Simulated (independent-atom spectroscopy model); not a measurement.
Photoelectron survey of SiCu₈Se₆

Material: SiCu₈Se₆, density 6.24 g/cm³ (from a DFT-relaxed cell). Simulated without chemical shifts from Dirac-Slater cross sections, dipole angular factors and TPP-2M paths; analyser transmission is flat. The TPP-2M gap parameter is set to 0, which shortens the paths if the solid is an insulator. Listed are full shells bound by more than 14 eV, with kinetic energy above 150 eV and area above 1 % of the strongest (a doublet is listed only if both partners pass the cuts on binding and kinetic energy, and then whole if its stronger partner passes 1 %); Auger lines and the 2s levels of N, O and F are left out, and shallow levels are bands in real solids.

Conditions: photon energy 1253.6 eV, 90° between source and analyser.

```
binding energy (eV)  assignment  relative intensity
               54.6    Se 3d5/2                16.6
               55.5    Se 3d3/2                11.4
               75.1    Cu 3p3/2                24.7
               77.3    Cu 3p1/2                12.7
               99.2    Si 2p3/2                 1.1
               99.8    Si 2p1/2                0.53
              122.5       Cu 3s                13.8
              149.7       Si 2s                 1.8
              160.7    Se 3p3/2                31.1
              166.5    Se 3p1/2                15.9
              229.6       Se 3s                14.2
              932.7    Cu 2p3/2               100.0
              952.3    Cu 2p1/2                49.2
             1096.7       Cu 2s                21.8
```

Question: How do the shares of the listed intensity compare with the atomic fractions?

Answer: Cu: 70.6 % of the intensity, 53.3 % of the atoms; Se: 28.3 % of the intensity, 40.0 % of the atoms; Si: 1.1 % of the intensity, 6.7 % of the atoms. Subshell cross sections and mean free paths differ from peak to peak.
